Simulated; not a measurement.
BaCu₂S₂ in space group I4/mmm (No. 139; Ba on 2a, Cu on 4d, S on 4e), PBE (plane waves, PAW). The conduction-band minimum lies at Γ, with 1 equivalent valley. Second derivatives d²E/dk² of the lowest band at one valley (eV·Å²), along Cartesian directions:

```tsv
direction	d²E/dk²
[100]	42.52
[010]	42.52
[001]	3.823
[110]	42.58
[101]	23.20
[011]	23.20
```

**Question.** Find the principal effective masses, the density-of-states mass and the conductivity mass.

**Answer.** Off-diagonal terms follow from H_xy = H[110] − (H_xx + H_yy)/2, and m*/mₑ = 7.620 eV·Å² over each eigenvalue: 0.18, 0.18, 2.0. One valley's DOS mass (m₁m₂m₃)^(1/3) = 0.40, conductivity mass 3/(Σ 1/mᵢ) = 0.26 mₑ.

**Question.** What effective density of states Nc follows at 300 K for parabolic valleys?

**Answer.** Nc = 2.509e19 × 1 × (0.40)^(3/2) ≈ 6.3e18 cm⁻³.

The first step of the workflow began from a Materials Project structure, measured or hypothetical; the Crystallography Open Database copy checked does not list it. COD files the formula under space group No. 33, 62, so this cell is another polymorph or a model. Whether it is the stable phase at ambient conditions was not checked. The PBE relaxation kept the symmetry of its start; its stability against distortions is not shown here. No spin polarisation was allowed. Scalar-relativistic: spin–orbit coupling is off unless named, which matters more the heavier the elements.

Potentials: the later of the program's two PAW sets.

Edges and masses are those of Kohn–Sham bands, whose gap is no quasiparticle gap.
